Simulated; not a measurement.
BaF$_{2}$ (fluorite, Fm-3m) under volume change, LDA in a plane-wave PAW code, scaled uniformly.

```csv
V (Å³/atom),E − E(relaxed) (meV/atom),P (GPa),gap on the k-mesh (eV)
16.750,39.8,8.48,7.14
17.302,16.6,5.14,7.01
17.854,3.8,2.34,6.89
18.406,0.0,-0.01,6.76
18.959,?,?,?
19.511,?,?,?
20.063,28.3,-5.05,6.41
```

Problem. What belongs in the gaps?

Solution. 
- 18.959, E − E(relaxed) (meV/atom): 3.5
- 18.959, P (GPa): -1.99
- 18.959, gap on the k-mesh (eV): 6.64
- 19.511, E − E(relaxed) (meV/atom): 13.3
- 19.511, P (GPa): -3.66
- 19.511, gap on the k-mesh (eV): 6.53

Problem. What does a third-order Birch–Murnaghan fit give for V₀, B₀ and B′?

Solution. V₀ = 18.40 Å³/atom, B₀ = 71.9 GPa, B′ = 4.8.

Problem. How does the gap respond to pressure near equilibrium?

Solution. dE_g/d ln V ≈ -4.0 eV, so dE_g/dP = −(dE_g/d ln V)/B₀ ≈ 56 meV/GPa (for the gap sampled on this mesh).

The cell was relaxed with LDA under the symmetry of its start. Spin–orbit coupling is left out wherever it is not named.

Potentials: the later of the program's two PAW sets.
